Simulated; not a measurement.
Input:

Starting cell, CaTiO3 (cubic perovskite):

```yaml
crystal:
  lattice:
    - [7.76428, 0.00000, 0.00000]
    - [3.88214, 3.88214, 0.00000]
    - [0.00000, 0.00000, 3.88214]
  atoms:
    - { symbol: Ca, position: [0.00000, 0.00000, 0.00000] }
    - { symbol: Ca, position: [0.50000, 0.00000, 0.00000] }
    - { symbol: Ti, position: [0.00000, 0.50000, 0.50000] }
    - { symbol: Ti, position: [0.50000, 0.50000, 0.50000] }
    - { symbol: O, position: [0.75000, 0.50000, 0.50000] }
    - { symbol: O, position: [0.25000, 0.50000, 0.50000] }
    - { symbol: O, position: [0.00000, 0.50000, 0.00000] }
    - { symbol: O, position: [0.50000, 0.50000, 0.00000] }
    - { symbol: O, position: [0.25000, 0.00000, 0.50000] }
    - { symbol: O, position: [0.75000, 0.00000, 0.50000] }
```

The atoms are displaced by Q × the pattern below (from a DFPT mode at M = (0.5, 0.5, 0.0), largest move 1; Q in Å), at fixed cell. (q is in reciprocal vectors of the primitive cell; the cell shown is doubled to hold the pattern.)

```tsv
atom	x	y	z
O5	0.000	1.000	0.000
O6	0.000	-1.000	0.000
O9	-1.000	0.000	0.000
O10	1.000	0.000	0.000
```

Atoms not listed stay in place.

Level of theory: PBE (plane waves to 420 eV, PAW, scalar-relativistic). k mesh 9×9×9 (Γ-centred), Fermi-Dirac smearing 0.05 eV. E stands for the smeared free energy. CaTiO3 is run without spin polarisation. CaTiO3 was relaxed with its symmetry unable to fall. This is a high-temperature form of CaTiO3. ΔE is measured from the undisplaced structure.

The scan covers Q from -0.660 to 0.660 Å in 13 points.

Problem. Which space group does the distorted structure have?

Solution. P4/mbm (No. 127), lowered from Pm-3m.

Problem. Is this a single well or a double well?

Solution. A double well: the undisplaced structure is a maximum between two minima.

Problem. What is the energy change at Q = 0.660 Å?

Solution. 311 meV/cell.

Problem. By a smooth curve, how deep is the well, measured from the undisplaced structure?

Solution. 347 meV/cell, cell held fixed.

Problem. By a smooth curve through the points, how far does the most displaced atom move to reach the deepest minimum?

Solution. 0.42 Å from zero.

(For displaced atoms, the force is minus the slope of the energy, and its curvature is a force constant, which sets phonon frequencies.)
